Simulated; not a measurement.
Input file for the unnamed code:

Unnamed-code input:
```yaml
crystal:
  lattice:
    - [3.102764826, 0.0, 0.0]
    - [0.0, 3.102764826, 0.0]
    - [0.0, 0.0, 3.102764826]
  atoms:
    - { symbol: Ti, position: [0.5, 0.5, 0.5] }
    - { symbol: Re, position: [0.0, 0.0, 0.0] }
kpoints:
  mp_grid: { grid: [13, 13, 13] }
  band_path:
    path:
      - [[0.0, 0.0, 0.0], [0.0, 0.5, 0.0], [0.5, 0.5, 0.0], [0.0, 0.0, 0.0], [0.5, 0.5, 0.5], [0.0, 0.5, 0.0]]  # Γ-X-M-Γ-R-X
      - [[0.5, 0.5, 0.5], [0.5, 0.5, 0.0]]  # R-M
    npoints: 18
hamiltonian:
  xc: r2scan
  pseudopotentials: { kind: paw }
scf:
  n_extra_bands: 8
  convergence: { dr2_threshold: 0.0000000001 }
  occupations: { method: gaussian, width: 0.1 }
checkpoint: { write: metal.run }
output:
  forces: true
  stress: true
  eigenvalues: true
  cutoff_correction: 700 eV
  dos:
    e_range: [-15.0, 12.0]
    de: 0.05
    nscf_kmesh: { grid: [20, 20, 20] }
    projected: { site_lists: { cell: [Re, Ti] } }
```

Output (shortened):

```
Pseudopotentials: kind: paw
Pseudopotential: Ti, paw, valence charge 12
Pseudopotential: Re, paw, valence charge 15
Functional definition: r2SCAN
Crystal: 2 atoms, lattice volume = 29.871 Å³
Basis set: ecut = 500 eV, 751 PW (Γ), exchange–correlation on 96×96×96 points (64 copies of the dense FFT grid, shifted against one another)
Bands: 22, of which v1, the nominal top of the filled ones, is band 14 counted from 1 (13 counted from 0)
Symmetry: 48 space group operations
Space group: Pm-3m (ITA 221), of the structure as read, at distance tolerance 3.1e-5 Å
k-points: 84 of 2197
PAW frozen core: Ti, regenerated for the run's functional
PAW frozen core: Re, regenerated for the run's functional
Initial wavefunctions: pseudopotential atomic-orbital guess
Eigensolver: davidson
Functional: x = r2scan, c = r2scan; τ floored in thin density (d = 2e-4 eV/Å³)
SCF iter   1: F=—  HF=-13386.068722 eV  |F-HF|=—  |Δ(HF+E_count)|=         —  Δρ=3.16e-2  dr2=4.88e-1  dr2_τ=1.23e-1  ethr=1.77e-3  ⟨swp⟩=5.0  Hψ=8589  notcnv=0
all-band conjugate gradients solve this SCF's bands
preconditioner: auto → none
SCF iter   2: F=—  HF=-13386.061256 eV  |F-HF|=—  |Δ(HF+E_count)|=   7.47e-3  Δρ=1.49e-2  dr2=9.48e-2  dr2_τ=4.52e-2  ethr=1.77e-3  ⟨swp⟩=2.0  Hψ=3027  notcnv=0  defer=198
SCF iter   3: F=—  HF=-13386.056314 eV  |F-HF|=—  |Δ(HF+E_count)|=   4.94e-3  Δρ=3.03e-3  dr2=7.75e-4  dr2_τ=1.54e-4  ethr=3.51e-4  ⟨swp⟩=2.0  Hψ=2189  notcnv=0  defer=198
SCF iter   4: F=—  HF=-13386.057675 eV  |F-HF|=—  |Δ(HF+E_count)|=   1.36e-3  Δρ=1.46e-3  dr2=9.10e-4  dr2_τ=4.79e-5  ethr=2.87e-6  ⟨swp⟩=2.4  Hψ=2697  notcnv=0  defer=198
SCF iter   5: F=—  HF=-13386.057571 eV  |F-HF|=—  |Δ(HF+E_count)|=   1.04e-4  Δρ=1.80e-4  dr2=1.80e-5  dr2_τ=1.83e-6  ethr=2.87e-6  ⟨swp⟩=1.2  Hψ=1714  notcnv=0  defer=198
SCF iter   6: F=—  HF=-13386.057567 eV  |F-HF|=—  |Δ(HF+E_count)|=   3.37e-6  Δρ=1.67e-4  dr2=1.44e-5  dr2_τ=1.14e-6  ethr=6.68e-8  ⟨swp⟩=2.2  Hψ=2010  notcnv=0  defer=198
SCF iter   7: F=—  HF=-13386.057567 eV  |F-HF|=—  |Δ(HF+E_count)|=   8.69e-7  Δρ=7.35e-5  dr2=2.72e-6  dr2_τ=9.35e-9  ethr=5.34e-8  ⟨swp⟩=1.0  Hψ=1650  notcnv=0  defer=198
SCF iter   8: F=—  HF=-13386.057566 eV  |F-HF|=—  |Δ(HF+E_count)|=   2.93e-7  Δρ=1.59e-5  dr2=1.31e-7  dr2_τ=3.64e-10  ethr=1.01e-8  ⟨swp⟩=1.1  Hψ=1663  notcnv=0  defer=198
SCF iter  10: F=-13386.057566 eV  HF=-13386.057566 eV  |F-HF|=7.28e-12  |Δ(HF+E_count)|=  8.91e-11  Δρ=1.38e-7  dr2=9.58e-12  dr2_τ=8.66e-14  ethr=1.00e-12  ⟨swp⟩=7.3  Hψ=7669  notcnv=0
SCF 1 converged in 10 iterations: F = -13386.057566 eV  dr2 = 9.58e-12
NSCF: frozen V_eff on 110 k-points
NSCF: frozen V_eff on 286 k-points
SCF converged after 10 iterations
Free energy (F): -13386.057566 eV
Harris-Foulkes:  -13386.057566 eV  (|F-HF|=7.28e-12)
Internal energy: -13386.050700 eV  (E = F + TS)
E sigma→0 (E₀):  -13386.054133 eV
Entropy (-TS):   -0.006866 eV (-3.433 meV/atom)
Estimated correction to a cutoff of 700 eV: -0.004127 eV
Fermi energy:    19.043850 eV
--- Per-component energies (eV) ---
  E_band       = -244.489176
  E_kinetic    = 816.327208
  E_local      = -1517.757652  (includes V_loc(G=0)·N_el)
  E_nonlocal   = 57.444480
  E_hartree    = 584.921836
  E_xc         = -480.503095
  E_vxc        = -474.804172  (∫ρ·V_xc dr)
  E_paw        = -9746.422408  (= ΣΔE_a)
  E_vpaw       = -322.655379  (= ΣTr[D̂ρ^β])
  E_aug_tail   = 0.000062  (compensation charges beyond the density's cutoff)
  E_vtau       = 27.112591  (kinetic-family band-sum trace: ∫τ·v_τ [+ j·A + Jᵃ·Aᵃ] dr)
  E_ewald      = -3099.336803
  E_core_change = -0.724328  (= ΣΔE_core)
  E_smearing   = -0.006866  (= −TS)
  E_closure    = 0.000000  (closes the sum)
  Σ components = -13386.057566   (vs F -13386.057566, Δ=0.00e0)
  [band-id]    e_kinetic+e_local+e_nonlocal+2·e_hartree+e_vxc+e_vpaw+e_augmentation_tail+e_vtau = -244.489190   (vs E_band -244.489176, Δ=-1.44e-5)
--- Forces (eV/Å), atoms counted from 1 ---
  atom   1  Ti     0.00000000     0.00000000     0.00000000
  atom   2  Re     0.00000000     0.00000000     0.00000000
  max |Σ_I F_I| component: 0.0 eV/Å
--- Stress (GPa, compression-positive) ---
       -0.002753       0.000000       0.000000
        0.000000      -0.002753       0.000000
        0.000000       0.000000      -0.002753
  P = ⅓ Tr σ = -0.0028 GPa (-0.028 kbar)
  The stress holds the Pulay correction. Without it, at fixed plane waves, as pw.x and ABINIT print it: P = -0.0628 GPa
  The stress includes an estimate of the error left by incomplete SCF convergence (largest component  0.0000 GPa …
--- Band table (eV; the first three rows and the last of 84) ---
  k-point 0: bands = ["-61.8677", "-39.2923", "-23.0910", "-23.0910", "-23.0910", "-14.3959", "-14.3959", "-14.3959", "10.9624", "14.7126", "14.7126", "19.0747", "19.0747", "19.0747", "22.3513", "22.3513", "24.1276", "24.1276", "24.1276", "29.0727", "29.0727", "29.0727"]
  k-point 1: bands = ["-61.8672", "-39.2914", "-23.1024", "-23.0892", "-23.0892", "-14.4111", "-14.3966", "-14.3966", "11.0993", "14.7812", "14.8151", "19.0481", "19.0481", "19.1290", "22.1981", "22.4037", "23.7845", "23.7845", "24.0393", "28.6292", "29.5647", "29.5647"]
  k-point 2: bands = ["-61.8657", "-39.2889", "-23.1341", "-23.0844", "-23.0844", "-14.4531", "-14.3985", "-14.3985", "11.4957", "14.9841", "15.1034", "18.9790", "18.9790", "19.2891", "21.7669", "22.5509", "23.0330", "23.0330", "23.7856", "27.5519", "30.7553", "30.7553"]
  k-point 83: bands = ["-61.8411", "-39.2321", "-23.2539", "-23.2528", "-23.2528", "-14.6026", "-14.6026", "-14.5998", "16.2536", "16.3372", "16.3372", "18.2794", "18.3519", "18.3519", "22.5301", "22.5301", "23.2357", "23.2357", "27.6617", "29.7289", "29.8946", "29.8946"]
  band table: 22 of 22 bands, residual norms ≤ 1.0e-3 eV
```

Cost: around 22 core-seconds (rough) on shared cores.

The first step of the workflow began from a Materials Project structure, measured or hypothetical; the Crystallography Open Database files this formula in space group No. 221, but the cells were not matched. Its standing as an ambient phase is unchecked. The cell was relaxed with r²SCAN under the symmetry of its start; whether a distortion lowers the energy is not shown. No spin polarisation was allowed. Spin–orbit coupling is left out wherever it is not named.

Potentials: the later of the program's two PAW sets.

The unnamed code is a plane-wave DFT program.
